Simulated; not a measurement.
The elements of this relaxed trial crystal are hidden behind letters.

```
lattice vectors (Å)
  -4.0063    4.0063    3.6391
   4.0063   -4.0063    3.6391
   4.0063    4.0063   -3.6391
fractional positions
X 0.0000 0.0000 0.0000
X 0.7500 0.2500 0.5000
Z 0.5000 0.5000 0.0000
Z 0.2500 0.7500 0.5000
Q 0.5024 0.3264 0.1760
Q 0.0764 0.4004 0.3240
Q 0.1504 0.3264 0.8240
Q 0.0764 0.7524 0.6760
Q 0.2476 0.9236 0.3240
Q 0.6736 0.4976 0.8240
Q 0.5996 0.9236 0.6760
Q 0.6736 0.8496 0.1760
```

Level of theory: DFT PBE, scalar-relativistic, plane waves, PAW. Plane waves to 420 eV, a 4×4×4 mesh through Γ for the 12-atom cell and 0.02 eV Gaussian smearing; no spin polarisation.

```
Space group                               : I4_1/amd (No. 141)
Conventional cell                         : a = 8.013 Å, c = 7.278 Å
Volume per atom                           : 19.47 Å³
Density                                   : 3.38 g/cm³
Formation energy                          : −3.638 eV/atom
Gap on the 4×4×4 mesh of the 12-atom cell : 6.41 eV
```

Energies are uncorrected and count from the elements' standard states at the same level.

Question: X is an s-block element of period 6, Z is an s-block element of period 3 and Q is a p-block element of period 2. Which elements are they?

Answer: X = Ba, Z = Mg, Q = F, so the formula is BaMgF4, here in the zircon type. Density times volume gives a mean mass of 3.38 × 19.47/1.6605 = 39.6 u per atom, and this set has 39.6 u. Among the elements that the hints allow, noble gases aside, only these give it. Around Ba lie 8 F at 2.66–2.76 Å and 2 Mg at 3.64 Å; Mg has 4 F at 1.89 Å and 2 Ba at 3.64 Å; F is surrounded by 1 Mg at 1.89 Å and 2 Ba at 2.66–2.76 Å.

Kohn–Sham gaps at this level usually fall short of measured ones. A later test with randomly moved atoms came back to the same energy, though modes that don't fit the test's cell weren't probed.

Cost: of two of the runs behind this (PBE cell relaxation; inputs of 12 atoms), the shorter took 20 s of wall time and the longer 59 s, on one thread of Intel Xeon 6975P-C (Granite Rapids). Launch command: `dft run input.yaml --threads 1 --pin off --max-ram 2560MiB --backend cpu --events-out ev --progress --plain --runs-dir out`. The hosts were shared, and the program was a development build.
